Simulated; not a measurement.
Si$_{2}$Os, in the lowest among the structures calculated here: C2/m (No. 12), mS12; a = 8.6571 Å, b = 2.9773 Å, c = 7.4444 Å, α = γ = 90.00°, β = 118.92°; Si 4i (0.395, 0.000, 0.106); Si 4i (0.142, 0.000, 0.528); Os 4i (0.155, 0.000, 0.201). All values below come from PBEsol (plane waves to 420 eV, PAW, scalar-relativistic). Element references, the lowest calculated here: Si (Fd-3m), Os (P6₃/mmc).

### Question
Estimate the formation energy of this C2/m form of Si2Os from the elements that PBEsol returns for this input.

### Answer
-0.48 eV/atom.

### Question
Is it stable against the other phases calculated?

### Answer
Yes: the most favourable decomposition, Si2Os → SiOs + Si (Si Fd-3m, SiOs P2₁3), costs 0.21 eV/atom.

### Question
Over what range of chemical potentials is Si2Os stable among the phases calculated here? Give the corners of its window as Δμ = μ − μ(element).

### Answer
```csv
in equilibrium with,Δμ(Os) (eV),Δμ(Si) (eV)
Si,-1.43,0.00
SiOs,-0.19,-0.62
```

At every corner Σ nΔμ equals the formation energy, about -1.4 eV per formula unit; the corners carry the error of several atoms' energies, a few 0.01 eV.

Hull of the energies calculated here, no anion corrections, zero temperature, no zero-point energy; the known orthorhombic OsSi2 (β-FeSi2 type) and the known compound Os2Si3 are not in this comparison, so the C2/m form may not be the ground state, and phases left out can narrow or remove this form's window. A lower-energy form of OsSi2 would instead widen the compound's window against the same competitors. Values are rounded to 0.01 eV/atom. Spin-orbit coupling is missing from these energies, which matters for elements this heavy. The compounds carry no spin polarisation.
